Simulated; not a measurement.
Input file for the program:

Input:
```yaml
crystal:
  lattice:
    - [4.1015814257, 0.0, 0.0]
    - [-2.0507907129, 3.5520737104, 0.0]
    - [0.0, 0.0, 4.8228098201]
  atoms:
    - { symbol: In, position: [0.3333333333, 0.6666666667, 0.25] }
    - { symbol: In, position: [0.6666666667, 0.3333333333, 0.75] }
    - { symbol: Cu, position: [0.0, 0.0, 0.5] }
    - { symbol: Cu, position: [0.0, 0.0, 0.0] }
kpoints:
  mp_grid: { grid: [12, 12, 9] }
basis: { xc_grid: 2 }
hamiltonian:
  xc: lda
  pseudopotentials: { kind: paw }
scf:
  occupations: { method: gaussian, width: 0.1 }
relax:
  f_tol: 0.002
  max_steps: 60
  cell: { stress_tol: 0.015 }
output: { eigenvalues: true }
```

Output (shortened):

```
Pseudopotential: In, paw, valence charge 13
Pseudopotential: Cu, paw, valence charge 19
Functional definition: SPW92
Crystal: 4 atoms, lattice volume = 70.264 Å³
Basis set: ecut = 420 eV, 1349 PW (Γ), exchange–correlation on 60×60×72 points (8 copies of the dense FFT grid, shifted against one another)
Bands: 39, of which v1, the nominal top of the filled ones, is band 32 counted from 1 (31 counted from 0)
Symmetry: 24 space group operations
Space group: P63/mmc (ITA 194), of the structure as read, at distance tolerance 4.1e-5 Å
k-points: 95 of 1296
SCF 1 converged in 8 iterations: F = -24025.665884 eV  dr2 = 9.02e-9
relax step   1: F+E_penalty+E_count = -24025.66588444 eV  Δ(F+E_penalty+E_count) = +0.000e0 eV  max|allowed force component| = 8.095e-18 eV/Å  Δτ_max = 0.0000 Å  P = +0.027 GPa  Ω = 70.264 Å³  (8 SCF iters, dr2 threshold 1.00e-7 eV, accepted)
Crystal: 4 atoms, lattice volume = 70.253 Å³
SCF 2 converged in 6 iterations: F = -24025.665998 eV  dr2 = 4.41e-11
relax step   2: F+E_penalty+E_count = -24025.66599847 eV  Δ(F+E_penalty+E_count) = -1.140e-4 eV  max|allowed force component| = 8.095e-18 eV/Å  Δτ_max = 0.0000 Å  P = +0.036 GPa  Ω = 70.253 Å³  energy of the carried Pulay correction = +2.445e-6 eV  (6 SCF …
Crystal: 4 atoms, lattice volume = 70.331 Å³
SCF 3 converged in 6 iterations: F = -24025.666062 eV  dr2 = 3.72e-9
relax step   3: F+E_penalty+E_count = -24025.66606227 eV  Δ(F+E_penalty+E_count) = -6.380e-5 eV  max|allowed force component| = 1.850e-17 eV/Å  Δτ_max = 0.0000 Å  P = -0.086 GPa  Ω = 70.331 Å³  energy of the carried Pulay correction = -2.952e-5 eV  (6 SCF …
Crystal: 4 atoms, lattice volume = 70.231 Å³
SCF 4 converged in 6 iterations: F = -24025.666107 eV  dr2 = 7.77e-10
relax step   4: F+E_penalty+E_count = -24025.66610746 eV  Δ(F+E_penalty+E_count) = -4.518e-5 eV  max|allowed force component| = 1.966e-17 eV/Å  Δτ_max = 0.0000 Å  P = +0.050 GPa  Ω = 70.231 Å³  energy of the carried Pulay correction = +6.354e-6 eV  (6 SCF …
Crystal: 4 atoms, lattice volume = 70.269 Å³
SCF 5 converged in 6 iterations: F = -24025.666102 eV  dr2 = 1.05e-10
relax step   5: F+E_penalty+E_count = -24025.66610174 eV  Δ(F+E_penalty+E_count) = +5.719e-6 eV  max|allowed force component| = 1.214e-17 eV/Å  Δτ_max = 0.0000 Å  P = +0.000 GPa  Ω = 70.269 Å³  energy of the carried Pulay correction = -6.870e-6 eV  (6 SCF …
Crystal: 4 atoms, lattice volume = 70.269 Å³
SCF 6 converged in 10 iterations: F = -24025.666100 eV  dr2 = 9.47e-17
relax step   6: F+E_penalty+E_count = -24025.66609971 eV  Δ(F+E_penalty+E_count) = +2.031e-6 eV  max|allowed force component| = 1.735e-17 eV/Å  Δτ_max = 0.0000 Å  P = +0.000 GPa  Ω = 70.269 Å³  stress off target by 7.19e-4 GPa  SCF on the basis re-selected at …
SCF converged after 10 iterations
Stability not checked: this state was not tested for a lower state beside it, because too few of the mixer's solves of this state at the end of the SCF gave a …
Free energy (F): -24025.666100 eV
Harris-Foulkes:  -24025.666100 eV  (|F-HF|=3.64e-12)
Internal energy: -24025.658538 eV  (E = F + TS)
E sigma→0 (E₀):  -24025.662319 eV
Entropy (-TS):   -0.007562 eV (-1.890 meV/atom)
Fermi energy:    12.948946 eV
--- Per-component energies (eV) ---
  E_band       = -846.377723
  E_kinetic    = 1092.050688
  E_local      = -12123.712287  (includes V_loc(G=0)·N_el)
  E_nonlocal   = 1526.503761
  E_hartree    = 5301.398380
  E_xc         = -608.031722
  E_vxc        = -436.794409  (∫ρ·V_xc dr)
  E_paw        = -11215.026841  (= ΣΔE_a)
  E_vpaw       = -1507.222744  (= ΣTr[D̂ρ^β])
  E_aug_tail   = 0.000506  (compensation charges beyond the density's cutoff)
  E_ewald      = -8000.309417
  E_core_change = 1.468393  (= ΣΔE_core)
  E_smearing   = -0.007562  (= −TS)
  E_closure    =  0.000000  (closes the sum)
  Σ components = -24025.666100   (vs F -24025.666100, Δ=0.00e0)
--- Forces (eV/Å), atoms counted from 1 ---
  atom   1  In     0.00000000     0.00000000     0.00000000
  atom   2  In     0.00000000     0.00000000     0.00000000
  atom   3  Cu     0.00000000     0.00000000     0.00000000
  atom   4  Cu     0.00000000     0.00000000     0.00000000
  max |Σ_I F_I| component: 0.0 eV/Å
--- Stress (GPa, compression-positive) ---
        0.000719       0.000000       0.000000
        0.000000       0.000719       0.000000
        0.000000       0.000000      -0.000442
  P = ⅓ Tr σ = 0.0003 GPa (0.003 kbar)
--- Band table (eV; the first three rows and the last of 95) ---
  k-point 0: bands = ["-99.2640", "-99.2538", "-57.1205", "-57.0838", "-57.0838", "-57.0740", "-57.0740", "-57.0131", "-1.4707", "-1.4707", "-1.4290", "-1.3436", "-1.3436", "-1.3200", "-1.3200", "-1.2362", "-1.1867", "-1.1867", "2.9773", "8.5830", "8.6849", …
  k-point 1: bands = ["-99.2638", "-99.2541", "-57.1173", "-57.0835", "-57.0835", "-57.0743", "-57.0743", "-57.0164", "-1.4754", "-1.4754", "-1.4219", "-1.3337", "-1.3337", "-1.3300", "-1.3300", "-1.2404", "-1.1826", "-1.1826", "3.0628", "8.0287", "8.6342", …
  k-point 2: bands = ["-99.2629", "-99.2550", "-57.1080", "-57.0827", "-57.0827", "-57.0751", "-57.0751", "-57.0257", "-1.4818", "-1.4818", "-1.4019", "-1.3662", "-1.3662", "-1.2978", "-1.2978", "-1.2533", "-1.1778", "-1.1778", "3.3192", "6.9909", "8.7825", …
  k-point 94: bands = ["-99.2598", "-99.2580", "-57.0798", "-57.0798", "-57.0781", "-57.0781", "-57.0762", "-57.0576", "-1.4088", "-1.4040", "-1.4040", "-1.3302", "-1.3171", "-1.2923", "-1.2923", "-1.2901", "-1.2278", "-1.2278", "7.3099", "7.3099", "8.7382", …
--- Relaxed structure (5 steps of the walk, 5 accepted, 1 SCFs on fresh bases) ---
  F+E_penalty+E_count = -24025.66609971 eV   max|allowed force component| = 1.735e-17 eV/Å   (the final SCF, on the basis selected at the relaxed cell)
  cell:  # Å, volume = 70.2686 Å³
    - [4.094898836750325, 2.8820667345156695e-11, 0.0]
    - [-2.047449418400121, 3.5462864185387173, -1.1183088833904094e-19]
    - [0.0, -1.5183781375347585e-19, 4.8388732864753745]
  atoms:
    - { symbol: In, position: [0.3333333333333332, 0.6666666666666665, 0.24999999999999994] }
    - { symbol: In, position: [0.6666666666666665, 0.3333333333333332, 0.7499999999999998] }
    - { symbol: Cu, position: [0.0, 0.0, 0.4999999999999999] }
    - { symbol: Cu, position: [0.0, 0.0, 0.0] }
```

Cost: roughly 60 core-seconds on shared cores.

Space group P6_3/mmc (NiAs type). The workflow started from a Materials Project entry (that database holds measured and hypothetical structures alike); the Crystallography Open Database copy checked does not list it. Whether it is the stable phase at ambient conditions was not checked. The LDA relaxation kept the symmetry of its start; its stability against distortions is not shown here. The run is not spin-polarised. Scalar-relativistic: spin–orbit coupling is off unless named, which matters more the heavier the elements.

Potentials: the later of the program's two PAW sets.

The program is a plane-wave DFT code.
